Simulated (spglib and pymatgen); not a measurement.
Data:

```cif
data_CAlTi3
_chemical_formula_sum 'Ti3 Al1 C1'
_space_group_name_H-M_alt 'P 1'
_space_group_IT_number 1
_cell_length_a 4.16994
_cell_length_b 4.16994
_cell_length_c 4.16994
_cell_angle_alpha 90.000
_cell_angle_beta 90.000
_cell_angle_gamma 90.000
loop_
_space_group_symop_operation_xyz
  'x, y, z'
loop_
_atom_site_label
_atom_site_type_symbol
_atom_site_fract_x
_atom_site_fract_y
_atom_site_fract_z
_atom_site_occupancy
Ti1 Ti 0.50000 0.50000 0.00000 1
Ti2 Ti 0.00000 0.50000 0.50000 1
Ti3 Ti 0.50000 0.00000 0.50000 1
Al1 Al 0.00000 0.00000 0.00000 1
C1 C 0.50000 0.50000 0.50000 1
```

Problem. Find the space group, the conventional cell and the occupied Wyckoff positions.

Solution. Cubic, point group m-3m, Pearson symbol cP5, anti-perovskite structure; the primitive cell holds 5 atoms. Sites, in one of the equivalent choices of origin:

Space group Pm-3m (No. 221); a = 4.1699 Å, b = 4.1699 Å, c = 4.1699 Å, α = 90.00°, β = 90.00°, γ = 90.00°

```
atom  site  symmetry       x       y       z
----  ----  --------  ------  ------  ------
Ti      3c    4/mm.m  0.0000  0.5000  0.5000
Al      1a      m-3m  0.0000  0.0000  0.0000
C       1b      m-3m  0.5000  0.5000  0.5000
```

Structure: Materials Project mp-3271, relaxed with DFT. (spglib and pymatgen; tolerance 0.01 Å.)
